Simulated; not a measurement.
SrN:
```cif
data_NSr
_chemical_formula_sum 'Sr1 N1'
_space_group_name_H-M_alt 'P 1'
_space_group_IT_number 1
_cell_length_a 4.00952
_cell_length_b 4.00952
_cell_length_c 4.00952
_cell_angle_alpha 60.000
_cell_angle_beta 60.000
_cell_angle_gamma 60.000
loop_
_space_group_symop_operation_xyz
  'x, y, z'
loop_
_atom_site_label
_atom_site_type_symbol
_atom_site_fract_x
_atom_site_fract_y
_atom_site_fract_z
_atom_site_occupancy
Sr1 Sr 0.00000 0.00000 0.00000 1
N1 N 0.75000 0.75000 0.75000 1
```

Relaxed with PBEsol.

Problem. Decompose the optical modes at the zone centre into irreducible representations, and say which are infrared and Raman allowed.

Solution. Point group -43m: Γ_opt = T2. Infrared: T2. Raman: T2.

Problem. Assign frequencies (DFPT, plane-wave PAW PBEsol).

Solution. T2 311 cm⁻¹.

Space group F-43m (zinc blende). The start of the workflow was typed in or built on a structure type; neither database checked (COD, Materials Project) lists it. Its standing as an ambient phase is unchecked. The PBEsol relaxation kept the symmetry of its start. At this level the phase is mechanically unstable. Its formation energy is positive at this level, so the cell may be metastable or incomplete. With an odd number of electrons in the cell and no spin polarisation, the count alone makes it a metal. As this level gives no gap, phonon frequencies hold no LO–TO term and depend on the k-mesh and smearing (Fermi–Dirac, 0.1 eV here).

Potentials: the earlier of the program's two PAW sets. The files were generated under PBE; for other functionals the program regenerates the frozen cores, and for LDA and PBEsol the local potential too.
